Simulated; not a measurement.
Ag:
```
CELL_PARAMETERS angstrom
      4.62492     0.00000     0.00000
     -2.31246     4.00530     0.00000
      0.00000     0.00000    26.00000
ATOMIC_POSITIONS crystal
  Ag 0.33333 0.66667 0.50000
  Ag 0.66667 0.33333 0.50000
```
The layer is periodic in x and y and isolated along z.

Relaxed with PBE.

Task: All from PBE in a plane-wave PAW code, unless another level is named. Give the dynamical stability at Γ.

Result: unstable, down to 34i cm⁻¹.

Task: Give the highest zone-centre frequency.

Result: 161 cm⁻¹.

Space group P6/mmm (flat honeycomb-type). The layer was typed in or built on a layer type; whether it exists free-standing was not checked. It is flat by the symmetry kept. The PBE relaxation kept the symmetry of its start. No spin polarisation was allowed. As this level gives no gap, phonon frequencies hold no LO–TO term and depend on the k-mesh and smearing (Fermi–Dirac, 0.1 eV here).

Potentials: the later of the program's two PAW sets.
